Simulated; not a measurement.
AlCuGeSe₄:
```yaml
crystal:
  lattice:
    - [-2.76311, 2.76311, 5.36512]
    - [2.76311, -2.76311, 5.36512]
    - [2.76311, 2.76311, -5.36512]
  atoms:
    - { symbol: Al, position: [0.75000, 0.25000, 0.50000] }
    - { symbol: Cu, position: [0.00000, 0.00000, 0.00000] }
    - { symbol: Ge, position: [0.50000, 0.50000, 0.00000] }
    - { symbol: Se, position: [0.13295, 0.11044, 0.50577] }
    - { symbol: Se, position: [0.88956, 0.39532, 0.02250] }
    - { symbol: Se, position: [0.60468, 0.62718, 0.49423] }
    - { symbol: Se, position: [0.37282, 0.86705, 0.97750] }
```

Relaxed with r²SCAN.

Give charges and volumes of the independent atoms from Bader basins, r²SCAN (plane waves, PAW).



```
atom  Bader charge (e)  Bader volume (Å³)
----  ----------------  -----------------
Al1              +2.20                6.5
Cu2              +0.43               15.4
Ge3              +0.99               16.1
Se4              -0.90               31.5
```

Space group I-4. The first step of the workflow began from a Materials Project structure, measured or hypothetical; the Crystallography Open Database copy checked does not list it. Whether it is the stable phase at ambient conditions was not checked. The r²SCAN relaxation kept the symmetry of its start; its stability against distortions is not shown here. No spin polarisation was allowed.

Potentials: the later of the program's two PAW sets.
